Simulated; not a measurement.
## Energy landscape near a ZnGa₃ structure

The calculation used DFT PBEsol, scalar-relativistic, plane waves, PAW.

Cutoff 420 eV; k points 10×10×10 on the computed 4-atom cell (Γ-centred); Gaussian smearing, width 0.10 eV; no spin polarisation.

Reference cell:

```
CELL_PARAMETERS angstrom
4.07086 0.00000 0.00000
0.00000 4.07086 0.00000
0.00000 0.00000 4.07086
ATOMIC_POSITIONS crystal
Zn 0.00000 0.00000 0.00000
Ga 0.00000 0.50000 0.50000
Ga 0.50000 0.00000 0.50000
Ga 0.50000 0.50000 0.00000
```

Each variant moves atoms of this cell by the vectors given, if any (Å), and then applies a symmetric strain (tensor components, Cartesian axes). The reference cell isn't relaxed at this level. Energies are per atom at zero smearing, counted from the lowest variant. Pressure is positive in compression.

1. strain (xx yy zz yz xz xy, %) -1.93 -1.93 -1.93 0.00 0.00 0.00
2. strain (xx yy zz yz xz xy, %) -0.99 -0.99 -0.99 0.00 0.00 0.00
3. no strain; moves: Ga2 (0.029, -0.042, 0.141)
4. strain (xx yy zz yz xz xy, %) -0.47 -0.47 -5.31 3.19 -3.19 -6.00
5. strain (xx yy zz yz xz xy, %) -4.23 -2.73 -4.23 0.00 0.00 0.00; moves: Zn1 (0.000, -0.409, 0.000); Ga2 (0.000, 0.203, 0.000); Ga3 (0.000, 0.004, 0.000); Ga4 (0.000, 0.203, 0.000)

| result | ΔE (meV/atom) | P (GPa) | largest force (eV/Å) |
| --- | --- | --- | --- |
| A | 7.6 | 3.74 | 0.00 |
| B | 243.9 | 16.07 | 2.35 |
| C | 4.9 | -0.22 | 0.36 |
| D | 28.9 | 5.63 | 0.00 |
| E | 0.0 | 1.56 | 0.00 |

Which variant gave which result?

A is 1, B is 5, C is 3, D is 4, E is 2. The pressure falls as the cell grows: from the smallest volume to the largest the variants are 5, 4, 1, 2, 3.

Timing: 5 timed runs behind this (PBEsol single point; inputs of 4 atoms) took 7 s to 2.2 min of wall time each (median 24 s), on one thread (processor not recorded). The program was a development build.
